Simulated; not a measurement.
HfO$_{2}$:
Space group P2₁/c (No. 14); a = 5.127 Å, b = 5.175 Å, c = 5.301 Å, α = γ = 90.00°, β = 99.56°

```
atom  site  symmetry       x       y       z
----  ----  --------  ------  ------  ------
Hf      4e         1  0.2755  0.4585  0.2078
O       4e         1  0.0684  0.1699  0.3477
O       4e         1  0.5502  0.2428  0.0219
```

Relaxed at zero pressure with HSE06 (plane waves, PAW).

Question: The volume is raised by 9 % and shape and atoms relax at that volume. What pressure results, and how do the axes share the change?

Answer: -11.4 GPa; a 3.0 %, b 2.4 %, c 4.0 %; the energy rises by 53 meV/atom.

Question: The gap sampled on the k-mesh is 5.72 eV before. And after?

Answer: 6.09 eV.

Question: Give the new structure.

Answer: 
Space group P2₁/c (No. 14); a = 5.2823 Å, b = 5.2962 Å, c = 5.5134 Å, α = 90.00°, β = 101.46°, γ = 90.00°

```
atom  site  symmetry       x       y       z
----  ----  --------  ------  ------  ------
Hf      4e         1  0.2696  0.4437  0.2185
O       4e         1  0.0569  0.1818  0.3640
O       4e         1  0.5320  0.2377  0.0520
```

The phase is kept; no other phase was compared at this pressure.

Space group P2_1/c. The cell was relaxed with HSE06 under the symmetry of its start. The run is not spin-polarised. Scalar-relativistic: spin–orbit coupling is off unless named, which matters more the heavier the elements.

Potentials: the later of the program's two PAW sets.
